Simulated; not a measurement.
Polymorphs of HfO2, each relaxed with the unnamed program at the r²SCAN level (PAW):

A: P2_1/c, a = 5.114 Å, b = 5.182 Å, c = 5.295 Å, α = γ = 90.00°, β = 99.47°

B: Pca2_1, a = 5.2467 Å, b = 5.0306 Å, c = 5.0594 Å, α = β = γ = 90.00°

C: rutile (P4_2/mnm), a = 4.8382 Å, b = 4.8382 Å, c = 3.2203 Å, α = 90.00°, β = 90.00°, γ = 90.00°

D: Pnma, a = 5.5407 Å, b = 3.3167 Å, c = 6.4683 Å, α = β = γ = 90.00°

E: fluorite (Fm-3m), a = 5.0585 Å, b = 5.0585 Å, c = 5.0585 Å, α = 90.00°, β = 90.00°, γ = 90.00°

### Question
Put the candidates in order of energy per atom at 0 K, lowest first, for r²SCAN.

### Answer
A (+0 meV/atom), B (+21 meV/atom), C (+41 meV/atom), E (+81 meV/atom), D (+116 meV/atom)

### Question
Give each one's gap.

### Answer
A 4.59 eV; B 4.94 eV; C 4.53 eV; D 3.98 eV; E 4.30 eV.

Not the usual ambient phase: B; C; D; E. All cells were relaxed under the symmetry of their starts (and spin orders); stability against distortions was not tested throughout. Rows with no word on spin ran without spin polarisation. Spin–orbit coupling is left out wherever it is not named.

Energies hold the estimated change up to a 700 eV cutoff; steps of a few meV lie near the error of the meshes.

Potentials: the later of the program's two PAW sets.
